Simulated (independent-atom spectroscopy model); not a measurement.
# MgFe₂Mo₂Cl₂O₈: electron backscattering and penetration

Material: MgFe₂Mo₂Cl₂O₈, density 3.349 g/cm³ (from a DFT-relaxed cell). Simulated by single-scattering Monte Carlo in a thick homogeneous target (6000 tracks per energy, so values carry statistical noise): Dirac partial-wave elastic cross sections of free atoms and continuous slowing down by the Joy-Luo formula, without straggling or secondary electrons. Tracks are followed down to 3 % of the beam energy or 100 eV, whichever is larger.

Beam tilt 45° from the normal.

```
beam (keV)  backscatter coefficient  mean exit energy / beam energy  depth holding 99 % of tracks (nm)  median deposition depth (nm)  radius holding 90 % of exits (nm)
         2                     0.34                            0.68                                 63                            17                                 38
        15                     0.37                            0.72                               1500                           440                                960
        30                     0.37                            0.72                               5000                          1400                               3200
```

Run: 1.2 s of CPU time on 1 thread of Intel(R) Xeon(R) Processor @ 2.60GHz (shared host), peak memory 0.87 GiB.
